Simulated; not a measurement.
W₂NTe₂:
```yaml
crystal:
  lattice:
    - [3.25206, 0.00000, 0.00000]
    - [-1.62603, 2.81636, 0.00000]
    - [0.00000, 0.00000, 39.00000]
  atoms:
    - { symbol: Te, position: [0.00000, 0.00000, 0.41723] }
    - { symbol: W, position: [0.66667, 0.33333, 0.46995] }
    - { symbol: N, position: [0.00000, 0.00000, 0.50000] }
    - { symbol: W, position: [0.33333, 0.66667, 0.53005] }
    - { symbol: Te, position: [0.00000, 0.00000, 0.58277] }
```
The layer is periodic in x and y and isolated along z.

Relaxed with PBE. Special points in fractions of this cell's reciprocal vectors: Γ (0.000, 0.000, 0.000); M (0.500, 0.000, 0.000); K (0.333, 0.333, 0.000).

### Question
List the band energies nearest the Fermi level at these points for PBE with spin–orbit coupling (plane waves, PAW).

### Answer
In eV from the Fermi level; about four levels below and three above (degenerate sets whole), none deeper than 8.9 eV; points with the same levels are listed once.

```tsv
k	below	above
Γ	-0.60 -0.60 -0.57 -0.57	0.29 0.29 0.64 0.64
M	-1.46 -1.46 -0.35 -0.35	0.30 0.30 0.43 0.43
K	-2.08 -2.08 -1.80 -1.80	0.31 0.31 0.37 0.37
```

Space group P-3m1 (M2XT2 MXene (hcp sites)-type). The layer was typed in or built on a layer type; whether it exists free-standing was not checked. The cell was relaxed with PBE under the symmetry of its start; whether a distortion lowers the energy is not shown. The workflow began spin-polarised and lost its moments.

Potentials: the later of the program's two PAW sets.
